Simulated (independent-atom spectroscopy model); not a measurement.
## X-ray reflectivity of B₄C / C / Ta / Si

Model calculation of the specular X-ray reflectivity by Parratt recursion with Névot-Croce roughness and Henke factors; no beam divergence or background; θ is the grazing angle of incidence, not 2θ. Photon energy 6930.3 eV; layers from the top.

| layer | density (g/cm³) | thickness (nm) | roughness of its top (nm) |
| --- | --- | --- | --- |
| B₄C | 2.35 | 39.2 | 0.97 |
| C | 2.04 | 12.1 | 0.99 |
| Ta | 16.46 | 10.2 | 0.38 |
| Si | 2.33 | substrate | 0.33 |

```tsv
θ (°)	log₁₀ R
0.07	0.00
0.09	0.00
0.11	0.00
0.13	0.00
0.15	0.00
0.17	0.00
0.19	0.00
0.21	0.00
0.23	0.00
0.25	-0.01
0.27	-0.09
0.29	-0.03
0.31	-0.10
0.33	-0.05
0.35	-0.05
0.37	-0.10
0.39	-0.09
0.41	-0.08
0.43	-0.10
0.45	-0.14
0.47	-0.13
0.49	-0.13
0.51	-0.17
0.53	-0.22
0.55	-0.23
0.57	-0.25
0.59	-0.32
0.61	-0.42
0.63	-0.48
0.65	-0.55
0.67	-0.71
0.69	-0.96
0.71	-1.15
0.73	-1.35
0.75	-1.73
0.77	-2.27
0.79	-2.47
0.81	-2.15
0.83	-1.78
0.85	-1.58
0.87	-1.56
0.89	-1.58
0.91	-1.52
0.93	-1.46
0.95	-1.50
0.97	-1.61
0.99	-1.68
1.01	-1.70
1.03	-1.79
1.05	-1.98
1.07	-2.20
1.09	-2.35
1.11	-2.52
1.13	-2.89
1.15	-3.57
1.17	-4.15
1.19	-3.66
1.21	-3.09
1.23	-2.73
1.25	-2.57
```

The reflectivity stays below one half from 0.59° on. Away from its ends the grid shows 6 minima deeper than 0.02 in log₁₀ R, and log₁₀ R is -2.6 at 1.25°.
